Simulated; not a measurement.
## Settings compared: RbLuS₃

The command:

```bash
dft run input.yaml --threads 1 --pin off --max-ram 2560MiB --backend cpu --events-out ev --progress --plain --runs-dir out
```

input.yaml:

```yaml
crystal:
  lattice:
    - [7.189426, 0.0, 0.0]
    - [-3.594713, 6.226229, 0.0]
    - [0.0, 0.0, 6.094707]
  atoms:
    - { symbol: Lu, position: [0.0, 0.0, 0.0] }
    - { symbol: Lu, position: [0.0, 0.0, 0.5] }
    - { symbol: Rb, position: [0.3333, 0.6667, 0.75] }
    - { symbol: Rb, position: [0.6666, 0.3333, 0.25] }
    - { symbol: S, position: [0.1666, 0.3332, 0.25] }
    - { symbol: S, position: [0.8334, 0.1666, 0.75] }
    - { symbol: S, position: [0.6668, 0.8334, 0.25] }
    - { symbol: S, position: [0.8334, 0.6668, 0.75] }
    - { symbol: S, position: [0.1666, 0.8334, 0.25] }
    - { symbol: S, position: [0.3332, 0.1666, 0.75] }
  symmetry: { tolerance: 0.0003 }
kpoints:
  mp_grid: { grid: [3, 3, 3], shift: [0, 0, 0] }
magnetization:
  spin_polarized: false
scf:
  occupations: { method: fermi_dirac }
hamiltonian:
  pseudopotentials: { kind: paw }
  xc: pbe
basis:
  ecutwfc: 420
output:
  forces: true
  stress: true
  eigenvalues: true
```

Origin of the cell: a known structure type with other elements, at an estimated volume, so it need not be a known compound.

The smearing width isn't typed, so it takes its default of 0.1 eV.

Output of this run (shortened):

```
Warning: the atoms were moved onto the symmetric positions of the space group found under crystal.symmetry.tolerance 3.0e-4 (fractional; no operation is sought that the atoms, as they stand i […]
Pseudopotentials: kind: paw
Pseudopotential: Lu, paw, valence charge 25, recommended cutoff 420 eV (normal), Lu.paw
Pseudopotential: Rb, paw, valence charge 9, recommended cutoff 420 eV (normal), Rb.paw
Pseudopotential: S, paw, valence charge 6, recommended cutoff 420 eV (normal), S.paw
Functional definition: PBE
  exchange = pbe_x(kappa = kappa, mu = beta*pi^2/3)
  correlation = pbe_c(beta = beta)
Crystal: 10 atoms, lattice volume = 272.817 Å³
Basis set: ecut = 420 eV, 5325 PW (Γ), exchange–correlation on 100×100×90 points (8 copies of the dense FFT grid, shifted against one another)
Bands: 63, of which v1, the nominal top of the filled ones, is band 52 counted from 1 (51 counted from 0)
Symmetry: 24 space group operations
[… 8 lines left out …]
Initial density: superposition of atomic densities (neutral atoms: chi_scale 0, normalization atom), corrected by the library's trained network
Functional: x = pbe(κ = 0.804, μ = 0.219515), c = pbe(β = 0.066725)
SCF iter   1: F=—  HF=-41421.952255 eV  Δρ=1.63e-3  dr2=1.81e-2  defer=13
SCF iter   2: F=—  HF=-41421.945850 eV  Δρ=1.14e-3  dr2=6.37e-3  defer=18
SCF iter   3: F=—  HF=-41421.945043 eV  Δρ=3.09e-4  dr2=6.83e-4  defer=18
SCF iter   4: F=—  HF=-41421.945069 eV  Δρ=2.71e-4  dr2=1.66e-4  defer=18
SCF iter   5: F=—  HF=-41421.944931 eV  Δρ=6.13e-5  dr2=9.07e-6  defer=18
SCF iter   6: F=—  HF=-41421.944895 eV  Δρ=2.02e-5  dr2=8.33e-7  defer=18
SCF iter   7: F=-41421.944897 eV  HF=-41421.944897 eV  Δρ=5.07e-6  dr2=5.68e-8
SCF 1 converged in 7 iterations: F = -41421.944897 eV  dr2 = 5.68e-8
SCF converged after 7 iterations
Free energy (F): -41421.944897 eV
Harris-Foulkes:  -41421.944897 eV  (|F-HF|=2.52e-8)
Internal energy: -41421.672254 eV  (E = F + TS)
E sigma→0 (E₀):  -41421.808575 eV
Entropy (-TS):   -0.272643 eV (-27.264 meV/atom)
Fermi energy:    5.204037 eV
--- Per-component energies (eV) ---
  E_band       = -460.723065
  E_kinetic    = 1874.259169
  E_local      = -21844.878291  (includes V_loc(G=0)·N_el)
  E_nonlocal   = 1662.829785
  E_hartree    = 9281.928762
  E_xc         = -1284.349112
  E_vxc        = -1320.138915  (∫ρ·V_xc dr)
  E_paw        = -23583.768205  (= ΣΔE_a)
  E_vpaw       = 603.375652  (= ΣTr[D̂ρ^β])
  E_aug_tail   = 0.000078  (compensation charges beyond the density's cutoff)
  E_ewald      = -7527.694440
  E_smearing   = -0.272643  (= −TS)
  Σ components = -41421.944897   (vs F -41421.944897, Δ=0.00e0)
--- Forces (eV/Å), atoms counted from 1 ---
  atom   1  Lu    -0.000000     0.000000    -0.000000
  atom   2  Lu    -0.000000     0.000000    -0.000000
  atom   3  Rb     0.000000     0.000000     0.000000
[… 2 lines left out …]
  atom   6  S     -0.438392     0.253106     0.000000
  atom   7  S     -0.438392    -0.253106     0.000000
  atom   8  S      0.000000    -0.506212     0.000000
  atom   9  S      0.438392    -0.253106     0.000000
  atom  10  S      0.438392     0.253106     0.000000
  max |Σ_I F_I| component: 1.11e-16 eV/Å
--- Stress (GPa, compression-positive) ---
        1.196076       0.000000       0.000000
        0.000000       1.196076       0.000000
        0.000000       0.000000       7.406811
  P = ⅓ Tr σ = 3.2663 GPa (32.663 kbar)
```

The same input was run again with these changes:

1. `scf.algorithm` default → density_mixing
2. `scf.mixing.algorithm` default → broyden; `scf.mixing.beta` default → 0.1
3. `scf.occupations.method` fermi_dirac → methfessel_paxton; `scf.occupations.width` default → 0.15
4. `crystal.lattice` scaled; `scf.max_iter` default → 75

```tsv
run	end	SCF iterations	P (GPa)	max force component (eV/Å)	moment (μB)	ΔE(σ→0) (meV/atom)
base	converged	7	3.27	0.506	–	0
1	converged	7	3.27	0.506	–	0.00
2	converged	11	3.27	0.506	–	0.00
3	converged	7	3.17	0.521	–	0.15
4	converged	15	3872.78	151.346	–	–
```

Energies are compared only where functional, datasets, charge and starting cell are the same.

Not properties of the system: run 4 (a lattice far too small).

Caveats of the base run: no spin-orbit coupling, though heavy elements are present; the k mesh is coarse if the cell is a metal.

The base run ran for 7 s on 1 thread of Arm Neoverse V2, with other jobs on the host, peak memory 0.52 GiB, from the program's own first density.
